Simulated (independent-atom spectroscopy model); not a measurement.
Calculated thin-foil intensities (RBEB ionisation, xraylib yields and rates) for an ideal detector. Only a fixed set of main lines is modelled (Kα, Kβ; from Sc Lℓ, Lη, Lα, Lβ1-4,6,15, Lγ1-3; from Gd Mα and Mβ, which are rough), and Siegbahn partners within 80 eV are merged at their weighted mean. Lines under 0.5 % are left out. Conditions: 200 keV beam, spectrum up to 40 keV.

**Question.** Every element of the compound shows at least one peak. Which elements are present, and in what ratio?

```
energy (keV)  relative intensity
       0.743                 6.9
       0.760                 1.8
       0.851                93.4
       0.868                25.7
       0.940                 5.0
       3.045                0.63
       3.335                 1.2
       3.443                16.7
       3.663                 7.1
       3.734                 3.0
       3.768                31.4
       3.905                 2.0
       4.029                14.2
       4.101                 5.8
       4.132                0.85
       4.302                 4.2
       4.376                0.58
       4.572                 1.9
       4.829                 1.2
       7.472               100.0
       8.265                13.6
      25.044                 1.7
      25.271                 3.2
      27.202                 3.0
      27.472                 5.5
      28.471                0.89
      30.978                 1.6
```

In this model the signal per atom, relative to the largest, is 0.997 for the peak at 7.472, 1.00 for the peak at 3.443, 0.939 for the peak at 3.768.

**Answer.** Ni₆SnTe₂. Assignments: 0.743 Ni Lℓ, 0.760 Ni Lη, 0.851 Ni Lα1,2, 0.868 Ni Lβ1, 0.940 Ni Lβ3,4, 3.045 Sn Lℓ, 3.335 Te Lℓ, 3.443 Sn Lα1,2, 3.663 Sn Lβ1, 3.734 Sn Lβ3,4, 3.768 Te Lα1,2, 3.905 Sn Lβ2,15, 4.029 Te Lβ1, 4.101 Te Lβ3,4, 4.132 Sn Lγ1, 4.302 Te Lβ2,15, 4.376 Sn Lγ2,3, 4.572 Te Lγ1, 4.829 Te Lγ2,3, 7.472 Ni Kα1,2, 8.265 Ni Kβ1,3, 25.044 Sn Kα2, 25.271 Sn Kα1, 27.202 Te Kα2, 27.472 Te Kα1, 28.471 Sn Kβ1,3, 30.978 Te Kβ1,3. Intensity over signal per atom gives Ni 100.0/0.997 ≈ 100, Sn 16.7/1.00 ≈ 17, Te 31.4/0.939 ≈ 33, in the ratio 6 : 1 : 2.
